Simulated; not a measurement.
Th2CN

Method: PBEsol, scalar-relativistic; no spin polarisation; PAW, 420 eV, Γ-centred 10×10×10 mesh, 0.05 eV Gaussian smearing; PAW files: the program's generated set soft_2.

```xyz
4
Lattice="1.8560 1.0715 6.0028 -1.8560 1.0715 6.0028 0.0000 -2.1431 6.0028" Properties=species:S:1:pos:R:3 pbc="T T T"
C     0.0000    0.0000    0.0000
N     0.0000    0.0000    9.0042
Th    0.0000    0.0000    4.4899
Th    0.0000    0.0000   13.5184
```

The chain of runs began from a structure of the Materials Project database, expanded in volume; all values here are this work's own. Such entries can be computed or ordered models and not known phases.

The cell is relaxed to zero pressure at this level.

The cell has space group R-3m (read at 0.01 Å). In it the stress is -0.01, -0.01, 0.01, 0.00, 0.00, 0.00 GPa and the largest force component 0.005 eV/Å. Each change below starts from this cell, without further relaxation. Stress is in GPa, positive in compression, in the order xx, yy, zz, yz, xz, xy; energies are counted from the cell above and are free energies with the smearing's entropy, which match forces and stress in a metal.

Problem. What happens when atom 3 (Th) is moved by 0.08 Å along y?

Solution. The energy changes by 16.9 meV per cell, and the force on it along the shift is -0.419 eV/Å (−F/u = 5.24 eV/Å²). Stress: 0.32, -0.14, 0.17, 0.34, 0.00, 0.00.
```
atom  Fx (eV/Å)      Fy      Fz
  C1      0.000   0.173   0.025
  N2      0.000   0.161  -0.017
 Th3      0.000  -0.419  -0.004
 Th4      0.000   0.085  -0.004
```

Problem. What stress follows from an engineering strain of 1 % in xx, atoms carried along?

Solution. -2.88, -1.08, -1.18, -0.18, 0.00, 0.00 GPa; the energy changes by 6.4 meV per cell.
| atom | Fx (eV/Å) | Fy | Fz |
| --- | --- | --- | --- |
| C1 | 0.000 | 0.000 | 0.000 |
| N2 | 0.000 | 0.000 | 0.000 |
| Th3 | 0.000 | 0.016 | 0.006 |
| Th4 | 0.000 | -0.016 | -0.006 |
The change of the stress over the strain gives a clamped-atom stiffness of about 287 GPa for this component, a secant value that lies under the elastic constant in tension and over it in compression, by several per cent for each per cent of strain.
In a harmonic crystal the energy would rise by V(½Cε² − σ₀ε), with σ₀ the stress of the unstrained cell, = 6.4 meV, which matches.

These numbers lack spin–orbit coupling. The cell is a metal with an odd number of electrons, and spin polarisation wasn't tried.

Timing: 3 timed runs behind this (PBEsol single point; inputs of 4 atoms) needed 14 to 30 s of wall time each, on 4 threads (processor not recorded). Launch command: `dft run input.yaml --threads 4 --pin off --max-ram 4096MiB --backend cpu --events-out ev --progress --plain --runs-dir out`. The program was a development build.
